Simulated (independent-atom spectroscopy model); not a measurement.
# PrCrO₃: microprobe k-ratios

Material: PrCrO₃, density 6.796 g/cm³ (from a cell in the Crystallography Open Database). Simulated microprobe data: single-scattering Monte Carlo (8000 tracks, Dirac elastic cross sections, Joy-Luo stopping), k-ratios against notional pure-element standards, absorption on the way out, no fluorescence or Coster-Kronig feeding. H to Be give no line. Absorption of lines under 1 keV comes from tables that are poor there, so their k-ratios are uncertain by tens of per cent; lines near an edge of the matrix are ill-defined too.

Beam 10 keV at normal incidence, take-off angle 40°.

| line | mass share (%) | k-ratio | k / mass fraction | escaping fraction | mean depth (nm) |
| --- | --- | --- | --- | --- | --- |
| Pr Lα | 58.5 | 0.490 | 0.84 | 0.98 | 84 |
| Cr Kα | 21.6 | 0.227 | 1.05 | 0.99 | 84 |
| O Kα | 19.9 | 0.196 | 0.98 | 0.62 | 140 |

Run: 0.48 s of CPU time on 1 thread of Intel(R) Xeon(R) Processor @ 2.60GHz (shared host), peak memory 0.87 GiB. The time includes the standards where they had not yet been cached.
